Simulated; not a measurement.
## Clamped-ion strain scan in LiNbO₂

Level of theory: DFT LDA, scalar-relativistic, plane waves, PAW. The runs took a 420 eV cutoff, a Γ-centred 12×12×4 mesh and Gaussian smearing (0.05 eV). No spin polarisation. Energies are free energies at this smearing, counted from the undisturbed cell; pressure is positive in compression.

The starting cell (relaxed at this level; it needn't be the usual structure):

```
CELL_PARAMETERS angstrom
2.87045 0.00000 0.00000
-1.43522 2.48588 0.00000
0.00000 0.00000 10.22601
ATOMIC_POSITIONS crystal
Li 0.00000 0.00000 0.00000
Li 0.00000 0.00000 0.50000
Nb 0.33333 0.66667 0.75000
Nb 0.66667 0.33333 0.25000
O 0.33333 0.66667 0.12224
O 0.66667 0.33333 0.62224
O 0.33333 0.66667 0.37776
O 0.66667 0.33333 0.87776
```

The cell is strained by ε times the Voigt pattern (0, 0, 0, 0, 0, 1) (xx, yy, zz, yz, xz, xy; engineering shear) with fractional coordinates fixed.

| ε | ΔE (meV/atom) |
| --- | --- |
| -0.1500 | 112.9 |
| -0.0750 | 28.4 |
| 0.0000 | 0.0 |
| 0.0187 | 1.8 |
| 0.0375 | 7.1 |
| 0.0562 | 16.0 |
| 0.0937 | 44.2 |
| 0.1125 | 63.7 |
| 0.1312 | 86.5 |

By symmetry 0.1500 repeats -0.1500, -0.1125 repeats 0.1125, 0.0750 repeats -0.0750, -0.0375 repeats 0.0375 in energy, with the opposite slope along the path.

Run times: 9 of the runs behind this (LDA single point; inputs of 8 atoms) needed 2.4 to 9.8 s of wall time each (median 6.7 s), on 2 threads of virtual AMD Turin (Zen 5). Launch command: `dft run input.yaml --threads 2 --pin off --max-ram 5120MiB --backend cpu --events-out ev --progress --plain --runs-dir out`. The hosts were shared, so the times are rough. The program was a development build.
